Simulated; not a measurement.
The relaxed structure here is a generated cell of GaCuSe2: the first start was made by a random draw of sites in a space group, and the end was not matched to a known phase here, so it may be hypothetical. Known forms of GaCuSe2 include space group No. 122.

One stationary structure of GaCuSe2. Method: PBEsol (plane waves to 420 eV, PAW, scalar-relativistic).

```
CELL_PARAMETERS angstrom
      4.20220     0.00000     0.00000
      0.00000     4.20220     0.00000
      0.00000     0.00000     9.44237
ATOMIC_POSITIONS crystal
  Cu 0.00000 0.00000 0.25000
  Cu 0.00000 0.00000 0.75000
  Ga 0.00000 0.50000 0.00000
  Ga 0.50000 0.00000 0.50000
  Se 0.00000 0.50000 0.62993
  Se 0.50000 0.00000 0.12993
  Se 0.00000 0.50000 0.37007
  Se 0.50000 0.00000 0.87007
```

Task: Find the space group and the Wyckoff positions (tolerance 0.01 Å).

Result: Space group P4₂/mmc (No. 131); a = b = 4.2022 Å, c = 9.4424 Å, α = β = γ = 90.00°

```json
[
 {"atom": "Cu", "site": "2e", "symmetry": "-4m2", "x": "0.0000", "y": "0.0000", "z": "0.2500"},
 {"atom": "Ga", "site": "2c", "symmetry": "mmm.", "x": "0.0000", "y": "0.5000", "z": "0.0000"},
 {"atom": "Se", "site": "4i", "symmetry": "2mm.", "x": "0.5000", "y": "0.0000", "z": "0.1299"}
]
```

Task: Give the shortest distances between elements (the closest pairs, up to four, under 3.6 Å).

Result: Cu–Se 2.39 Å; Se–Se 2.45 Å; Cu–Ga 3.16 Å; Ga–Se 3.21 Å.

```json
{
  "volume_per_atom": "20.84 Å³",
  "density": "5.80 g/cm³",
  "band_gap": "zero (metallic)",
  "Density of states at the Fermi level": "about 0.17 states/eV/atom (0.05 eV Fermi–Dirac broadening, 11×11×5 k-mesh)"
}
```

The relaxed cell holds bonded Se–Se pairs (2.45 Å). No spin polarisation in the result.

The run could not lose the symmetry of its start, so the end can be a saddle point.
